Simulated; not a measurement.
Relaxed-ion elastic tensor of AlN (rock salt, space group No. 225) in GPa (Voigt order), the unnamed program at the PBE level (PAW); density 4.04 g/cm³, 8.43 Å³ per atom.

```tsv
	1	2	3	4	5	6
1	422	167	167	0.0	0.0	0.0
2	167	422	167	0.0	0.0	0.0
3	167	167	422	0.0	0.0	0.0
4	0.0	0.0	0.0	305	0.0	0.0
5	0.0	0.0	0.0	0.0	305	0.0
6	0.0	0.0	0.0	0.0	0.0	305
```

### Question
Is the crystal mechanically stable?

### Answer
Yes: the smallest eigenvalue of C is 255 GPa.

### Question
Work out the Voigt, Reuss and Hill averages.

### Answer
K_V = 252, K_R = 252, K_H = 252; G_V = 234, G_R = 196, G_H = 215 GPa.

### Question
Give Young's modulus, Poisson's ratio, Pugh's ratio and the universal anisotropy index.

### Answer
E = 9KG/(3K + G) = 502 GPa; ν = 0.17; K/G = 1.17 (brittle by the Pugh limit of 1.75); A_U = 5G_V/G_R + K_V/K_R − 6 = 0.97.

### Question
Estimate the sound speeds and the Debye temperature.

### Answer
v_l = √((K + 4G/3)/ρ) = 11600 m/s, v_t = √(G/ρ) = 7300 m/s, mean 8030 m/s; Θ = (h/k)(3n/4πV)^(1/3) v_m = 1180 K.

### Question
Give the Zener ratio and Young's modulus along [100], [110] and [111].

### Answer
A = 2C44/(C11 − C12) = 2.39; 1/E = S11 − 2(S11 − S12 − S44/2)Γ with Γ = 0, 1/4, 1/3 gives 328, 523, 652 GPa.

### Question
Solve the Christoffel equation for the three sound speeds along [100], [110], [111].

### Answer
Eigenvalues of C_ijkl n_j n_l equal ρv². In km/s, slowest first: [100] 8.70, 8.70, 10.22; [110] 5.62, 8.70, 12.19; [111] 6.80, 6.80, 12.78.

Space group Fm-3m (rock salt). This is a known high-pressure phase of the composition, computed here at zero pressure and temperature. Symmetry was held in the PBE relaxation; phonons on a q-mesh show no instability.

Potentials: the later of the program's two PAW sets.
